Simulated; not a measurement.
Input and command of a calculation (plane waves; scalar-relativistic PAW potentials unless the input names others):

```yaml
crystal:
  lattice:
    - [0.0, 3.4993623891, 3.4993623891]
    - [3.4993623891, 0.0, 3.4993623891]
    - [3.4993623891, 3.4993623891, 0.0]
  atoms:
    - { symbol: Sc, position: [0.0, 0.0, 0.0] }
    - { symbol: Br, position: [0.5, 0.5, 0.5] }
basis:
  ecutwfc: "400 eV"
kpoints:
  mp_grid: { grid: [10, 10, 10] }
hamiltonian:
  xc: pbesol
scf:
  occupations: { method: gaussian, width: 0.1 }
output:
  forces: true
  eigenvalues: true
  stress: true
```

```bash
dft run input.yaml --threads 1 --pin off --max-ram 1331MiB --backend cpu --events-out ev --progress --plain --runs-dir out
```

Abridged log:
```
Warning: basis.ecutwfc = 400 eV is below the records' recommended 420 eV, and the density's cutoff is lower with it unless basis.ecutrho_ratio is high enough to keep the records' density cutoff: compare with a run at a higher cutoff
Pseudopotentials: kind: paw
Pseudopotential: Sc, paw, valence charge 11, recommended cutoff 420 eV (normal)
Pseudopotential: Br, paw, valence charge 7, recommended cutoff 420 eV (normal)
Functional definition: PBEsol
Crystal: 2 atoms, lattice volume = 85.703 Å³
Basis set: ecut = 400 eV, 1471 PW (Γ), exchange–correlation on 72×72×72 points (8 copies of the dense FFT grid, shifted against one another)
Bands: 13, of which v1, the nominal top of the filled ones, is band 9 counted from 1 (8 counted from 0)
Symmetry: 48 space group operations
Space group: Fm-3m (ITA 225), of the structure as read, at distance tolerance 4.4e-5 Å
k-points: 47 of 1000
Initial density: superposition of atomic densities (neutral atoms: chi_scale 0, normalization atom), corrected by the library's trained network
Initial wavefunctions: pseudopotential atomic-orbital guess
Functional: x = pbesol(κ = 0.804, μ = 0.12345679), c = pbesol(β = 0.046)
SCF iter   1: F=—  HF=-4847.135528 eV  |F-HF|=—  |Δ(HF+E_count)|=         —  Δρ=2.90e-3  dr2=1.13e-2  ethr=1.77e-3  ⟨swp⟩=5.4  Hψ=7147  notcnv=0
automatic band count: the SCF goes on with 17 bands, as 13 were too few: the levels above may hold too much charge
SCF iter   2: F=—  HF=-4847.133777 eV  |F-HF|=—  |Δ(HF+E_count)|=   1.75e-3  Δρ=1.73e-3  dr2=4.65e-3  ethr=6.27e-5  ⟨swp⟩=1.0  Hψ=1177  notcnv=0
SCF iter   3: F=—  HF=-4847.132789 eV  |F-HF|=—  |Δ(HF+E_count)|=   9.88e-4  Δρ=3.27e-4  dr2=1.78e-4  ethr=2.58e-5  ⟨swp⟩=2.2  Hψ=906  notcnv=0  defer=2
SCF iter   4: F=—  HF=-4847.132822 eV  |F-HF|=—  |Δ(HF+E_count)|=   3.30e-5  Δρ=1.07e-4  dr2=1.96e-5  ethr=9.87e-7  ⟨swp⟩=2.3  Hψ=1000  notcnv=0  defer=2
SCF iter   5: F=—  HF=-4847.132825 eV  |F-HF|=—  |Δ(HF+E_count)|=   2.71e-6  Δρ=3.26e-5  dr2=2.30e-6  ethr=1.09e-7  ⟨swp⟩=1.4  Hψ=789  notcnv=0  defer=2
SCF iter   6: F=—  HF=-4847.132825 eV  |F-HF|=—  |Δ(HF+E_count)|=   1.23e-7  Δρ=9.76e-6  dr2=1.89e-7  ethr=1.28e-8  ⟨swp⟩=1.6  Hψ=802  notcnv=0  defer=2
SCF iter   7: F=-4847.132825 eV  HF=-4847.132825 eV  |F-HF|=2.87e-9  |Δ(HF+E_count)|=   1.33e-8  Δρ=2.57e-6  dr2=4.88e-9  ethr=5.56e-10  ⟨swp⟩=6.9  Hψ=2752  notcnv=0
SCF 1 converged in 7 iterations: F = -4847.132825 eV  dr2 = 4.88e-9
SCF converged after 7 iterations
Free energy (F): -4847.132825 eV
Harris-Foulkes:  -4847.132825 eV  (|F-HF|=2.87e-9)
Internal energy: -4847.097719 eV  (E = F + TS)
E sigma→0 (E₀):  -4847.115272 eV
Entropy (-TS):   -0.035106 eV (-17.553 meV/atom)
Fermi energy:    4.160004 eV
--- Forces (eV/Å), atoms counted from 1 ---
  atom   1  Sc     0.00000000     0.00000000     0.00000000
  atom   2  Br     0.00000000     0.00000000     0.00000000
--- Stress (GPa, compression-positive) ---
       -7.479879       0.000000       0.000000
        0.000000      -7.479879       0.000000
        0.000000       0.000000      -7.479879
  P = ⅓ Tr σ = -7.4799 GPa (-74.799 kbar)
```

Apart from outputs and empty bands, the input differs from a reference run on usual settings in basis.ecutwfc: 420 → "400 eV". The reference, at the same geometry (not necessarily relaxed), gave pressure -7.48 GPa, largest force 0.000 eV/Å, no gap on the mesh. This run converged in 7 SCF iterations (reference: 7) with an energy at zero smearing 0.15 meV/atom above the reference's, pressure -7.48 GPa, largest force 0.000 eV/Å, no gap on the mesh. Its cutoff is looser than usual, yet energy, pressure and forces hardly moved.

Of two timed runs behind this (inputs of 2 atoms), the shorter took 7.8 s of wall time and the longer 10 s, on one thread (processor not recorded). Of these: PBEsol single point, 10 s. The program was a development build.
